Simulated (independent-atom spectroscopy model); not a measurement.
## Electron backscattering and penetration of Er₃Os

Material: Er₃Os, density 11.185 g/cm³ (from a DFT-relaxed cell). Monte Carlo simulation with 6000 electron tracks, free-atom Dirac elastic cross sections and the Joy-Luo stopping power; no straggling, secondaries or channelling.

Input settings:

```yaml
task: "sem"
elements: ["Er", "Os"]
counts: [3, 1]
density: 11.185   # g/cm^3
beam_energy: [2, 10, 50]   # keV
tilt: 60   # deg
```

Beam tilt 60° from the normal.

| beam (keV) | backscatter coefficient | mean exit energy / beam energy | depth holding 99 % of tracks (nm) | median deposition depth (nm) | radius holding 90 % of exits (nm) |
| --- | --- | --- | --- | --- | --- |
| 2 | 0.57 | 0.75 | 31 | 6.4 | 17 |
| 10 | 0.62 | 0.81 | 280 | 69 | 150 |
| 50 | 0.64 | 0.84 | 3500 | 930 | 1900 |

Run: 1.3 s of CPU time on 1 thread of Intel(R) Xeon(R) Processor @ 2.60GHz (shared host), peak memory 0.87 GiB.
